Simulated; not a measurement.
LiSn in space group P2/m (No. 10; Li on 2n, Li on 1e, Sn on 2m, Sn on 1a) at seven volumes, DFT-PBE with PAW potentials, shape and atoms relaxed at each. One row is withheld.

```
V (Å³/atom)  P (GPa)
-----------  -------
18.991          3.89
19.618          2.38
20.244          1.10
20.870          0.00
21.496         -0.96
22.122             ?
22.748         -2.43
```

**Question.** Fit the shown pressures and predict the withheld one.

**Answer.** P = (3/2)B₀(x^(7/2) − x^(5/2))[1 + (3/4)(B′ − 4)(x − 1)] with x = (V₀/V)^(2/3). Least squares on the six rows gives V₀ = 20.867 Å³/atom, B₀ = 33.8 GPa, B′ = 4.23. At V = 22.122, x = 0.9618 and P = -1.74 GPa. The run itself gave -1.76 GPa.

The first step of the workflow began from a Materials Project structure, measured or hypothetical; the Crystallography Open Database files this formula in space group No. 10, but the cells were not matched. Whether it is the stable phase at ambient conditions was not checked. The cell was relaxed with PBE under the symmetry of its start; its stability against distortions is not shown here. Scalar-relativistic: spin–orbit coupling is off unless named, which matters more the heavier the elements.

Potentials: the later of the program's two PAW sets.
